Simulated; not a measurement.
PaH in the rocksalt structure

Level of theory: DFT, PBE, scalar-relativistic, collinear spin; plane waves to 420 eV with PAW datasets, Γ-centred 12×12×12 mesh, 0.05 eV Gaussian smearing; PAW files: the program's generated set soft_2.

```
CELL_PARAMETERS angstrom
0.00000 2.45654 2.45654
2.45654 0.00000 2.45654
2.45654 2.45654 0.00000
ATOMIC_POSITIONS crystal
Pa 0.50000 0.50000 0.50000
H 0.00000 0.00000 0.00000
```

This is a trial structure made by placing the elements on a prototype's sites, so it needn't be the stable form.

Magnetic state: non-magnetic, site spin moments none.

The run above is the reference. The same cell was run again with other input settings; several of them aren't fit for production, so the rows show the settings' effect and aren't properties of the material.

```tsv
keys changed	outcome	ΔE (meV/atom)	P (GPa)	gap on the mesh (eV)	cell moment (μB)	largest force component (eV/Å)	SCF iterations	rough core-seconds	new warnings
none (reference)	converged	0.0	0.1	metal	0.00	0.000	–	–	–
scf.mixing.preconditioner: "resta"	converged	0.0	0.1	metal	0.00	0.000	12	6	–
scf.algorithm: "density_mixing"	converged	0.0	0.1	metal	0.00	0.000	11	7	–
```

ΔE is the energy with the smearing extrapolated to zero. It is left out where the change alters the Hamiltonian or the spin treatment. The varied runs start from atomic densities (corrected by the program's trained start where that serves), with the default search for lower states unless a row changes it.

Task: What happens with these changes: scf.mixing.algorithm: "msr1"; scf.mixing.beta: 0.7; hamiltonian.hubbard: {"sites": [{"species": "Pa", "l": "f", "u_eff": 4.0}], "double_counting": "fll"}; hamiltonian.dispersion: "d4"?

Result: outcome converged, P (GPa) 2.6, gap on the mesh (eV) metal, cell moment (μB) 0.02, largest force component (eV/Å) 0.000, SCF iterations 27, rough core-seconds 18, new warnings filled band counts differ across k points.

Changing scf.mixing.preconditioner only steers the path to self-consistency, so the energy stays within 0.5 meV/atom.

Changing scf.algorithm only steers the path to self-consistency, so the energy stays within 0.5 meV/atom.

In «scf.mixing.algorithm: "msr1"; scf.mixing.beta: 0.7; hamiltonian.hubbard: {"sites": [{"species": "Pa", "l": "f", "u_eff": 4.0}], "double_counting": "fll"}; hamiltonian.dispersion: "d4"» the pressure rises though a dispersion correction pulls inward, so the other changes outweigh it.

5 further runs (cut off, refused for memory, with changed atoms or starts, or in doubt) are left out.

Of the reference: These numbers lack spin–orbit coupling.

Hardware for the timed runs behind this: 2 threads of Arm Neoverse V2. The hosts were shared with other jobs. The program was a development build.
